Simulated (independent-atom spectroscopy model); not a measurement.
## X-ray reflectivity of Zr / GaN

Simulated: specular X-ray reflectivity by Parratt recursion with Névot-Croce roughness and Henke factors; no beam divergence or background; θ is the grazing angle of incidence, not 2θ. Photon energy 8047.8 eV; layers from the top.

```
layer  density (g/cm³)  thickness (nm)  roughness of its top (nm)
   Zr             5.59              11                       0.48
  GaN             6.15       substrate                       0.86
```

(θ (°), log₁₀ R): (0.100, -0.02), (0.150, -0.03), (0.200, -0.04), (0.250, -0.06), (0.300, -0.11), (0.350, -0.94), (0.400, -1.30), (0.450, -1.47), (0.500, -1.70), (0.550, -1.97), (0.600, -2.25), (0.650, -2.48), (0.700, -2.62), (0.750, -2.70), (0.800, -2.78), (0.850, -2.90), (0.900, -3.05), (0.950, -3.22), (1.000, -3.38), (1.050, -3.49), (1.100, -3.56), (1.150, -3.63), (1.200, -3.70), (1.250, -3.80), (1.300, -3.93), (1.350, -4.05), (1.400, -4.16), (1.450, -4.25), (1.500, -4.32), (1.550, -4.38), (1.600, -4.46), (1.650, -4.55), (1.700, -4.66), (1.750, -4.76), (1.800, -4.85), (1.850, -4.93), (1.900, -5.01), (1.950, -5.08), (2.000, -5.16), (2.050, -5.25), (2.100, -5.34), (2.150, -5.43), (2.200, -5.52), (2.250, -5.60), (2.300, -5.68), (2.350, -5.76), (2.400, -5.84), (2.450, -5.93), (2.500, -6.02), (2.550, -6.11)

The reflectivity stays below one half from 0.35° on. Away from its ends the grid shows no minima deeper than 0.02 in log₁₀ R, and log₁₀ R is -6.1 at 2.55°.
